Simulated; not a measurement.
YbSi2:
Space group P6/mmm (No. 191); a = b = 4.0017 Å, c = 3.8133 Å, α = β = 90.00°, γ = 120.00°

| atom | site | symmetry | x | y | z |
|---|---|---|---|---|---|
| Yb | 1a | 6/mmm | 0.0000 | 0.0000 | 0.0000 |
| Si | 2d | -6m2 | 0.3333 | 0.6667 | 0.5000 |

Relaxed at zero pressure with DFT-PBEsol with PAW potentials.

The volume is lowered by 6 % and shape and atoms relax at that volume. What pressure results, and how do the axes share the change?

5.6 GPa; a -1.3 %, b -1.3 %, c -3.5 %; the energy rises by 17 meV/atom.

The new structure:


Space group P6/mmm (No. 191); a = 3.9505 Å, b = 3.9505 Å, c = 3.6780 Å, α = 90.00°, β = 90.00°, γ = 120.00°

```csv
atom,site,symmetry,x,y,z
Yb,1a,6/mmm,0.0000,0.0000,0.0000
Si,2d,-6m2,0.3333,0.6667,0.5000
```

The phase is kept; no other phase was compared at this pressure.

The first step of the workflow began from a Materials Project structure, measured or hypothetical; the Crystallography Open Database files this formula in space group No. 191, but the cells were not matched. Whether it is the stable phase at ambient conditions was not checked. The PBEsol relaxation kept the symmetry of its start; of distortions, only those at the zone centre were tested. The run is not spin-polarised. The 4f shell is in the valence. No Hubbard U is applied. Scalar-relativistic: spin–orbit coupling is off unless named, which matters more the heavier the elements.

Potentials: the later of the program's two PAW sets.
